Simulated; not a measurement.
Starting cell, CaGaGeH (space group P3m1):

```
CELL_PARAMETERS angstrom
      4.10178     0.00000     0.00000
     -2.05089     3.55225     0.00000
      0.00000     0.00000     4.65464
ATOMIC_POSITIONS crystal
  Ca 0.33333 0.66667 0.99699
  Ga 0.00000 0.00000 0.56266
  Ge 0.66667 0.33333 0.42358
  H  0.00000 0.00000 0.93557
```

Two-dimensional scan of atom 3 (Ge, nearest neighbour Ga at 2.455 Å; its periodic images, 4.1 Å or more away, move with it): u runs along (1.000, 0.000, 0.000), v along (0.000, 1.000, 0.000) (Cartesian). Cell and other atoms are fixed.

Calculation: PBEsol (plane waves to 420 eV, PAW, scalar-relativistic). k mesh 8×8×6 (Γ-centred), Fermi-Dirac smearing 0.05 eV. As the smearing reaches across the gap at some points, energies and forces of such displacements shift with the k mesh and the smearing. Fu and Fv are the components of the force on the atom. CaGaGeH was relaxed with its symmetry unable to fall. The last digit holds for this mesh only.

Changes of Fv (eV/Å) from the point u = 0.000 Å, v = 0.000 Å when one coordinate moves alone (two changes are said to add if the coupling is within 5 % of the smaller one, nearly so within 20 %):

```
point                      change
-------------------------  ------
u = 0.000 Å, v = -0.370 Å   2.564
u = 0.000 Å, v = -0.185 Å   1.527
u = -0.370 Å, v = 0.000 Å   1.326
u = -0.185 Å, v = 0.000 Å   0.310
u = 0.185 Å, v = 0.000 Å    0.310
u = 0.370 Å, v = 0.000 Å    1.326
u = 0.000 Å, v = 0.185 Å   -2.156
u = 0.000 Å, v = 0.370 Å   -5.370
```

Problem. What is the change at u = -0.185 Å, v = -0.185 Å, where both move, and how far is it from the sum?

Solution. The sum of the single changes is 0.310 + (1.527) = 1.837; the calculation gives 1.888, so the coupling contributes 0.051 (under 20 % of the smaller single change, nearly additive).

Problem. What is the change at u = -0.370 Å, v = 0.185 Å, where both move, and how far is it from the sum?

Solution. The sum of the single changes is 1.326 + (-2.156) = -0.830; the calculation gives -0.979, so the coupling contributes -0.149 (under 20 % of the smaller single change, nearly additive).

Problem. What is the change at u = -0.185 Å, v = -0.370 Å, where both move, and how far is it from the sum?

Solution. The sum of the single changes is 0.310 + (2.564) = 2.874; the calculation gives 2.960, so the coupling contributes 0.086 (over 20 % of the smaller single change, not additive).

(A displaced cell: forces are minus the slopes of the energy, force constants its curvatures, and phonons follow from these.)
